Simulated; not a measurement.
One crystal and one scan (energy against volume) at two levels, PBE-D3(BJ) (plane waves to 420 eV, PAW, scalar-relativistic) and r2SCAN+rVV10 (plane waves to 500 eV, PAW, scalar-relativistic), each from its own relaxed cell and on its own mesh.

The crystal is TiS₂ (CdI2 type); the cell is scaled evenly about its relaxed volume V₀.

Energies are smeared free energies. TiS2 is run without spin polarisation. TiS2 was relaxed with its symmetry unable to fall. With the shape held, the modulus is that of even scaling; a crystal free to change shape is softer. Both scans cover V/V₀ from 0.940 to 1.060.

| quantity | run 1 | run 2 |
|---|---|---|
| Lattice constant a (Å) | 3.410 | 3.361 |
| Lattice constant c (Å) | 5.741 | 5.522 |
| Relaxed volume (Å³/atom) | 19.27 | 18.00 |
| Band gap of the relaxed cell, no spin-orbit coupling (eV) | 0.13 | 0.00 |
| Pressure derivative B₀′ (fit) | 3.9 | 4.3 |

Task: Which run is which level?

Result: Run 2 is PBE-D3(BJ), run 1 is r2SCAN+rVV10. PBE-D3(BJ) gives the higher value for: pressure derivative B₀′. PBE-D3(BJ) gives the lower value for: lattice constant a; lattice constant c; relaxed volume; band gap of the relaxed cell, no spin-orbit coupling. (PBE-D3(BJ)) At this level the bands of TiS2 touch or barely overlap.

(Under strain, the slope of the energy per volume gives the stress and its curvature an elastic modulus.)
